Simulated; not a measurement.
Values for one crystal, relaxed and computed with an electronic-structure code at the PBEsol level (PAW); other levels are named.

```yaml
volume_per_atom: 10.50 Å³
electronic_character: metallic (no gap)
highest_zone_centre_frequency: 933 cm⁻¹
zone_centre_stability: no imaginary mode at Γ
Pressure derivative B′: 3.8
Density of states at the Fermi level: 0.09 states/eV per atom (mean over ±0.08 eV)
Bulk modulus (Birch–Murnaghan fit): 199 GPa
```

Q: Which compound is it?
(A) SiRh, Pnma (Si on 4c, Rh on 4c)
(B) Mo2N, R-3m (Mo on 6c, N on 3a)
(C) AlSiCN, P3m1 (Pearson symbol hP16)
(D) SiNi, Pnma (Si on 4c, Ni on 4c)

A: C, AlSiCN, P3m1 (Pearson symbol hP16)

The start of the workflow was typed in or built on a structure type; the Crystallography Open Database copy checked does not list it. Whether it is the stable phase at ambient conditions was not checked. The PBEsol relaxation kept the symmetry of its start. As this level gives no gap, phonon frequencies hold no LO–TO term and depend on the k-mesh and smearing (Fermi–Dirac, 0.1 eV here).

Potentials: the earlier of the program's two PAW sets. The files were generated under PBE; for other functionals the program regenerates the frozen cores, and for LDA and PBEsol the local potential too.
